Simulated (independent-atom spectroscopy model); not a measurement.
**Data sheet for LaPb₃ from an independent-atom model**

Density 10.695 g/cm³ (from a cell in the Crystallography Open Database); formula mass 761 g/mol; mass fractions La 18.3 %, Pb 81.7 %.

**X-ray fluorescence.** Calculated with the Sherman equation for a thick sample under monochromatic light: primary fluorescence only, ideal detector. Only a fixed set of main lines is modelled (Kα, Kβ; from Sc Lℓ, Lη, Lα, Lβ1-4,6,15, Lγ1-3; from Gd Mα and Mβ, which are rough), and Siegbahn partners within 80 eV are merged at their weighted mean. Lines under 1 keV or 0.3 % are left out.

Conditions: 59.54 keV photons, incidence 45°, take-off 45° from the surface.

| energy (keV) | assignment | relative intensity | depth (μm) |
| --- | --- | --- | --- |
| 4.649 | La Lα1,2 | 0.40 | 0.85 |
| 9.184 | Pb Lℓ | 0.56 | 3.6 |
| 10.450 | Pb Lα2 | 1.5 | 5.0 |
| 10.551 | Pb Lα1 | 13.3 | 5.1 |
| 12.307 | Pb Lβ4 | 2.3 | 7.4 |
| 12.614 | Pb Lβ1 | 12.4 | 7.8 |
| 12.620 | Pb Lβ2,15 | 4.4 | 7.8 |
| 12.794 | Pb Lβ3 | 2.8 | 8.1 |
| 14.765 | Pb Lγ1 | 1.9 | 5.8 |
| 15.097 | Pb Lγ2 | 0.49 | 6.1 |
| 15.216 | Pb Lγ3 | 0.46 | 4.8 |
| 33.034 | La Kα2 | 53.1 | 25 |
| 33.442 | La Kα1 | 100.0 | 25 |
| 37.720 | La Kβ3 | 12.8 | 32 |
| 37.801 | La Kβ1 | 24.8 | 32 |
| 38.728 | La Kβ2 | 8.5 | 34 |

The depth is the 1/e sampling depth of each line in this geometry.

**Electron-excited X-ray lines.** Calculated thin-foil intensities (RBEB ionisation, xraylib yields and rates) for an ideal detector. Only a fixed set of main lines is modelled (Kα, Kβ; from Sc Lℓ, Lη, Lα, Lβ1-4,6,15, Lγ1-3; from Gd Mα and Mβ, which are rough), and Siegbahn partners within 80 eV are merged at their weighted mean. Lines under 0.5 % are left out.

Conditions: 100 keV beam, spectrum up to 20 keV.

Peaks as energy (keV) (assignment, relative intensity): 2.347 (Pb Mα1,2, 100.0), 2.444 (Pb Mβ, 51.6), 4.121 (La Lℓ, 0.71), 4.649 (La Lα1,2, 18.2), 5.042 (La Lβ1, 8.0), 5.062 (La Lβ4, 1.2), 5.143 (La Lβ3, 1.9), 5.384 (La Lβ2,15, 3.0), 5.792 (La Lγ1, 1.3), 6.069 (La Lγ2,3, 0.72), 9.184 (Pb Lℓ, 2.7), 10.450 (Pb Lα2, 5.3), 10.551 (Pb Lα1, 46.7), 12.142 (Pb Lβ6, 0.68), 12.307 (Pb Lβ4, 2.3), 12.614 (Pb Lβ1, 17.5), 12.620 (Pb Lβ2,15, 10.0), 12.794 (Pb Lβ3, 2.5), 14.765 (Pb Lγ1, 3.6), 15.097 (Pb Lγ2, 0.58), 15.216 (Pb Lγ3, 0.69).

**X-ray optical constants.** With n = 1 − δ + iβ, δ and β are computed by summing Henke factors over the formula unit; they are rough near edges. The attenuation length counts photoabsorption alone, and no critical angle is given where β exceeds 0.3 δ.

```tsv
hν (eV)	δ	β	attenuation length (μm)	critical angle (°)
69.1	6.303e-02	8.484e-02	0.0168	–
524.9	2.453e-03	2.131e-03	0.0882	–
930	1.161e-03	7.934e-04	0.134	–
1740	4.224e-04	1.295e-04	0.438	–
2190	2.541e-04	6.173e-05	0.730	1.29
2680	1.648e-04	9.540e-05	0.386	–
5414.7	5.514e-05	1.054e-05	1.73	0.602
9251.7	1.977e-05	2.003e-06	5.32	0.360
17479.3	5.606e-06	6.303e-07	8.96	0.192
```

The total electron density is 2.57 per Å³.
